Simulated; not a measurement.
Level of theory: DFT PBE, scalar-relativistic, plane waves, PAW. Settings: cutoff 420 eV, Γ-centred meshes no coarser than 0.19 Å⁻¹ for metals and 0.3 Å⁻¹ for insulators (2π included), Gaussian smearing.

These are static lattice energies at zero pressure. Only the structures computed here compete, so a lower one can exist. For metals, differences of a few meV/atom aren't resolved. Spin–orbit coupling is left out. Magnetic atoms first started from parallel or listed moments, and other orders weren't tried. The functional can misorder magnetic and non-magnetic phases.

(1) Order these relaxed structures of Fe3Pb by energy, lowest first, with the energy over the lowest of them.
A.

```
Fe Pb
1.0
     4.93574    0.00000    0.00000
     0.00000    4.93574    0.00000
     0.00000    0.00000    4.93574
Fe Pb
6 2
Direct
  0.00000 0.50000 0.25000
  0.00000 0.50000 0.75000
  0.25000 0.00000 0.50000
  0.75000 0.00000 0.50000
  0.50000 0.75000 0.00000
  0.50000 0.25000 0.00000
  0.00000 0.00000 0.00000
  0.50000 0.50000 0.50000
```

B.

```
Fe Pb
1.0
     0.00000    3.07237    3.07237
     3.07237    0.00000    3.07237
     3.07237    3.07237    0.00000
Fe Pb
3 1
Cartesian
  1.5362 1.5362 1.5362
  4.6085 4.6085 4.6085
  3.0724 3.0724 3.0724
  0.0000 0.0000 0.0000
```

Answers

(1) A (0 meV/atom), B (13 meV/atom).

Run times: 4 of the runs behind this (PBE cell relaxation) took 12 s to 6 min of wall time each, on 1 to 2 threads of various Arm Neoverse and Intel Xeon processors (where recorded). Launch command of the longest: `dft run input.yaml --threads 1 --pin off --max-ram 2560MiB --backend cpu --events-out ev --progress --plain --runs-dir out`. Some hosts were shared with other jobs. The program was a development build.
